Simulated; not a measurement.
Input and command of a calculation (plane waves; scalar-relativistic PAW potentials unless the input names others):

```yaml
crystal:
  lattice:
    - [3.3196323989, 0.0, 0.0]
    - [-1.6598161995, 2.8748859887, 0.0]
    - [0.0, 0.0, 34.0]
  atoms:
    - { symbol: Sc, position: [0.3333333333, 0.6666666667, 0.5418872634] }
    - { symbol: Sc, position: [0.6666666667, 0.3333333333, 0.4581127366] }
    - { symbol: "N", position: [0.0, 0.0, 0.5] }
    - { symbol: O, position: [0.0, 0.0, 0.5682039312] }
    - { symbol: O, position: [0.0, 0.0, 0.4317960688] }
  periodic: [true, true, false]
basis:
  ecutwfc: 420
  xc_grid: 1
kpoints:
  mp_grid: { grid: [12, 12, 1] }
hamiltonian:
  xc: pbe
  dispersion: d3bj
scf:
  occupations: { method: gaussian, width: 0.1 }
output:
  forces: true
  eigenvalues: true
  stress: true
relax:
  adjacent_minimum: "off"
  f_tol: 0.01
  max_steps: 40
```

```bash
dft run input.yaml --threads 1 --pin off --max-ram 3072MiB --backend cpu --events-out ev --progress --plain --runs-dir out
```

Abridged log:
```
Warning: output.stress: scf.convergence.dr2_threshold = 1e-7 eV (the SCF's general default) is looser than the 5e-10 eV advised for a printed stress (1e-10 eV for each atom of the cell: 5). ...
Pseudopotentials: kind: paw
Pseudopotential: Sc, paw, valence charge 11, recommended cutoff 420 eV (normal)
Pseudopotential: N, paw, valence charge 5, recommended cutoff 420 eV (normal)
Pseudopotential: O, paw, valence charge 6, recommended cutoff 420 eV (normal)
Functional definition: PBE
Crystal: 5 atoms, lattice volume = 324.481 Å³
Basis set: ecut = 420 eV, 6437 PW (Γ)
Bands: 25, of which v1, the nominal top of the filled ones, is band 20 counted from 1 (19 counted from 0)
Symmetry: 12 space group operations
Space group: P-3m1 (ITA 164), of the structure as read, at distance tolerance 6.9e-5 Å
k-points: 19 of 144
Initial density: superposition of atomic densities (neutral atoms: chi_scale 0, normalization atom), corrected by the library's trained network
Initial wavefunctions: pseudopotential atomic-orbital guess
Functional: x = pbe(κ = 0.804, μ = 0.21951497), c = pbe(β = 0.06672455)
SCF iter   1: F=—  HF=-5797.009059 eV  |F-HF|=—  |Δ(HF+E_count)|=         —  Δρ=8.45e-3  dr2=1.14e-1  ethr=1.77e-3  ⟨swp⟩=8.7  Hψ=2969  notcnv=0
SCF iter   2: F=—  HF=-5796.985600 eV  |F-HF|=—  |Δ(HF+E_count)|=   2.35e-2  Δρ=4.89e-3  dr2=9.23e-2  ethr=2.91e-4  ⟨swp⟩=2.5  Hψ=854  notcnv=0  defer=13
SCF iter   3: F=—  HF=-5796.976263 eV  |F-HF|=—  |Δ(HF+E_count)|=   9.34e-3  Δρ=4.16e-3  dr2=5.45e-2  ethr=2.37e-4  ⟨swp⟩=2.3  Hψ=590  notcnv=0  defer=13
SCF iter   4: F=—  HF=-5796.982365 eV  |F-HF|=—  |Δ(HF+E_count)|=   6.10e-3  Δρ=3.08e-3  dr2=4.27e-2  ethr=1.40e-4  ⟨swp⟩=1.3  Hψ=468  notcnv=0  defer=13
SCF iter   5: F=—  HF=-5796.980750 eV  |F-HF|=—  |Δ(HF+E_count)|=   1.62e-3  Δρ=2.46e-3  dr2=2.59e-2  ethr=1.09e-4  ⟨swp⟩=2.2  Hψ=616  notcnv=0  defer=13
SCF iter   6: F=—  HF=-5796.983657 eV  |F-HF|=—  |Δ(HF+E_count)|=   2.91e-3  Δρ=1.49e-3  dr2=1.22e-2  ethr=6.64e-5  ⟨swp⟩=1.6  Hψ=519  notcnv=0  defer=13
SCF iter   7: F=—  HF=-5796.984288 eV  |F-HF|=—  |Δ(HF+E_count)|=   6.31e-4  Δρ=6.31e-4  dr2=1.16e-3  ethr=3.14e-5  ⟨swp⟩=2.8  Hψ=692  notcnv=0  defer=13
SCF iter   8: F=—  HF=-5796.984251 eV  |F-HF|=—  |Δ(HF+E_count)|=   3.72e-5  Δρ=1.73e-4  dr2=1.61e-4  ethr=2.98e-6  ⟨swp⟩=2.9  Hψ=841  notcnv=0  defer=12
   ...
SCF iter   1: F=—  HF=-5797.011706 eV  |F-HF|=—  |Δ(HF+E_count)|=         —  Δρ=1.03e-4  dr2=5.84e-5  ethr=1.10e-6  ⟨swp⟩=2.0  Hψ=954  notcnv=0
SCF iter   2: F=—  HF=-5797.011595 eV  |F-HF|=—  |Δ(HF+E_count)|=   1.11e-4  Δρ=6.62e-5  dr2=1.34e-5  ethr=1.50e-7  ⟨swp⟩=3.0  Hψ=958  notcnv=0
SCF iter   3: F=—  HF=-5797.011600 eV  |F-HF|=—  |Δ(HF+E_count)|=   5.31e-6  Δρ=4.12e-5  dr2=1.11e-5  ethr=3.45e-8  ⟨swp⟩=2.9  Hψ=774  notcnv=0
SCF iter   4: F=—  HF=-5797.011600 eV  |F-HF|=—  |Δ(HF+E_count)|=   7.28e-7  Δρ=3.70e-5  dr2=8.49e-6  ethr=2.84e-8  ⟨swp⟩=1.2  Hψ=473  notcnv=0
SCF iter   5: F=—  HF=-5797.011602 eV  |F-HF|=—  |Δ(HF+E_count)|=   2.74e-6  Δρ=3.20e-5  dr2=4.03e-6  ethr=2.18e-8  ⟨swp⟩=2.2  Hψ=557  notcnv=0
SCF iter   6: F=—  HF=-5797.011609 eV  |F-HF|=—  |Δ(HF+E_count)|=   6.03e-6  Δρ=2.18e-5  dr2=1.61e-6  ethr=1.03e-8  ⟨swp⟩=2.0  Hψ=555  notcnv=0
SCF iter   7: F=—  HF=-5797.011616 eV  |F-HF|=—  |Δ(HF+E_count)|=   7.31e-6  Δρ=9.57e-6  dr2=2.55e-7  ethr=4.12e-9  ⟨swp⟩=2.7  Hψ=660  notcnv=0
SCF iter   8: F=-5797.011619 eV  HF=-5797.011618 eV  |F-HF|=2.00e-7  |Δ(HF+E_count)|=   2.54e-6  Δρ=3.68e-6  dr2=4.79e-8  ethr=2.56e-10  ⟨swp⟩=8.6  Hψ=2603  notcnv=0
SCF 5 converged in 8 iterations: F = -5797.011619 eV  dr2 = 4.79e-8
relax step   5: F+E_penalty+E_count = -5797.01161857 eV  Δ(F+E_penalty+E_count) = -4.310e-5 eV  max|allowed force component| = 4.375e-4 eV/Å  Δτ_max = 0.0021 Å  (8 SCF iters, accepted)
SCF converged after 8 iterations
Free energy (F): -5797.011619 eV
Harris-Foulkes:  -5797.011618 eV  (|F-HF|=2.00e-7)
Internal energy: -5796.958479 eV  (E = F + TS)
E sigma→0 (E₀):  -5796.985049 eV
Entropy (-TS):   -0.053140 eV (-10.628 meV/atom)
Fermi energy:    -5.615949 eV
  E_disp       = -0.864646  (pairwise vdW)
--- Forces (eV/Å), atoms counted from 1 ---
  atom   1  Sc     0.00000000     0.00000000    -0.00029556
  atom   2  Sc     0.00000000     0.00000000     0.00029556
  atom   3  N      0.00000000     0.00000000     0.00000000
  atom   4  O      0.00000000     0.00000000     0.00043751
  atom   5  O      0.00000000     0.00000000    -0.00043751
--- 2D stress c σ (N/m, compression-positive) ---
      -10.093701       0.000000       0.000000
        0.000000     -10.093701       0.000000
        0.000000       0.000000       0.000000
  P = ½ c Tr σ = -10.0937 N/m
--- Relaxed structure (5 steps of the walk, 5 accepted, 0 SCFs on fresh bases) ---
  F+E_penalty+E_count = -5797.01161857 eV   max|allowed force component| = 4.375e-4 eV/Å
  cell:  # Å, volume = 324.4812 Å³
    - [3.31963239, 0.0, 0.0]
    - [-1.65981619, 2.87488598, 0.0]
    - [0.0, 0.0, 34.0]
  atoms:
    - { symbol: Sc, position: [0.33333333, 0.66666666, 0.54241099] }
    - { symbol: Sc, position: [0.66666666, 0.33333333, 0.45758900] }
    - { symbol: N, position: [0.0, 0.0, 0.5] }
    - { symbol: O, position: [0.0, 0.0, 0.56719386] }
    - { symbol: O, position: [0.0, 0.0, 0.43280613] }
```

Apart from outputs and empty bands, the input differs from a reference run on usual settings in basis.xc_grid: not typed → 1. The reference, at the same start, ended its own course with largest force 0.000 eV/Å, no gap on the mesh. This run converged in 44 SCF iterations over all its steps (reference: 46) with an energy at zero smearing within 0.01 meV/atom of the reference's, largest force 0.000 eV/Å, no gap on the mesh.

Time and hardware: of two timed runs behind this (inputs of 5 atoms), the shorter took 49 s of wall time and the longer 69 s, on one thread (processor not recorded). For example: PBE+D3(BJ) relaxation, 69 s. The program was a development build.
